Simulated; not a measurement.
PbSe (rock salt, Fm-3m) at seven volumes, plane-wave PAW PBE, scaled uniformly. One row is withheld.

```tsv
V (Å³/atom)	P (GPa)	gap on the k-mesh (eV)
27.337	5.44	0.12
28.238	3.32	0.23
29.139	1.53	0.34
30.041	0.01	0.43
30.942	-1.29	0.51
31.843	-2.39	0.59
32.744	?	?
```

Fit the shown pressures and predict the withheld one.

P = (3/2)B₀(x^(7/2) − x^(5/2))[1 + (3/4)(B′ − 4)(x − 1)] with x = (V₀/V)^(2/3). Least squares on the six rows gives V₀ = 30.045 Å³/atom, B₀ = 46.7 GPa, B′ = 4.41. At V = 32.744, x = 0.9443 and P = -3.32 GPa. The run itself gave -3.32 GPa.

Do the same for the gap.

A parabola in y = ln(V/V₀) gives E_g = 0.43 + (2.9)y + (-4)y² eV; at y = 0.0860 that is 0.65 eV. The run gave 0.65 eV.

The PBE relaxation kept the symmetry of its start. Scalar-relativistic: spin–orbit coupling is off unless named, which matters more the heavier the elements.

Potentials: the later of the program's two PAW sets.
